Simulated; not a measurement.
BaInHO$_{2}$:
```
CELL_PARAMETERS angstrom
      4.28398     0.00000     0.00000
      0.00000     4.28398     0.00000
      0.00000     0.00000     3.88065
ATOMIC_POSITIONS crystal
  Ba 0.50000 0.50000 0.50000
  In 0.00000 0.00000 0.00000
  O  0.50000 0.00000 0.00000
  O  0.00000 0.50000 0.00000
  H  0.00000 0.00000 0.50000
```

DFT-PBEsol with PAW potentials gives a gap of 0.71 eV without spin–orbit coupling, maximum at X, minimum at Z.

Q: What happens when spin–orbit coupling is switched on?

A: The gap hardly moves, to 0.71 eV; maximum at X, minimum at Z.

Q: Give the electron effective mass with spin–orbit coupling.

A: 0.17, 0.21, 0.21 mₑ (principal values).

Space group P4/mmm. The start of the workflow was typed in or built on a structure type; neither database checked (COD, Materials Project) lists it. Whether it is the stable phase at ambient conditions was not checked. The PBEsol relaxation kept the symmetry of its start. At this level the phase is dynamically unstable (imaginary phonons).

Potentials: the earlier of the program's two PAW sets. The files were generated under PBE; for other functionals the program regenerates the frozen cores, and for LDA and PBEsol the local potential too.
